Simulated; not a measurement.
GaAs:
```
CELL_PARAMETERS angstrom
      4.05792     0.00000     0.00000
     -2.02896     3.51426     0.00000
      0.00000     0.00000    19.93640
ATOMIC_POSITIONS crystal
  Ga 0.00000 0.00000 0.99993
  Ga 0.00000 0.00000 0.49993
  Ga 0.66667 0.33333 0.83278
  Ga 0.33333 0.66667 0.33278
  Ga 0.66667 0.33333 0.16652
  Ga 0.33333 0.66667 0.66652
  As 0.00000 0.00000 0.87450
  As 0.00000 0.00000 0.37450
  As 0.66667 0.33333 0.70813
  As 0.33333 0.66667 0.20813
  As 0.66667 0.33333 0.04185
  As 0.33333 0.66667 0.54185
```

This is the PBE-relaxed structure. x, y and z are the axes in which the lattice vectors are written.

Question: All from DFT-PBE with PAW potentials, unless another level is named. Predict the hole effective mass, band 1 of 2 at the edge.

Answer: 1.0 along x, 0.85 along z (mₑ).

Question: What about the formation energy from the elements (no fitted shifts)?

Answer: -0.35 eV/atom.

Question: What about the band gap?

Answer: 0.17 eV (direct).

Space group P6_3mc. A made-up cell: these elements were put on the sites of a structure type; the Crystallography Open Database copy checked does not list it. It is not the phase usual at ambient conditions (space group No. 216). The cell was relaxed with PBE under the symmetry of its start; its stability against distortions is not shown here. The references are the lowest solids computed at this level, not always the standard phases. Scalar-relativistic: spin–orbit coupling is off unless named, which matters more the heavier the elements.

Potentials: the later of the program's two PAW sets.
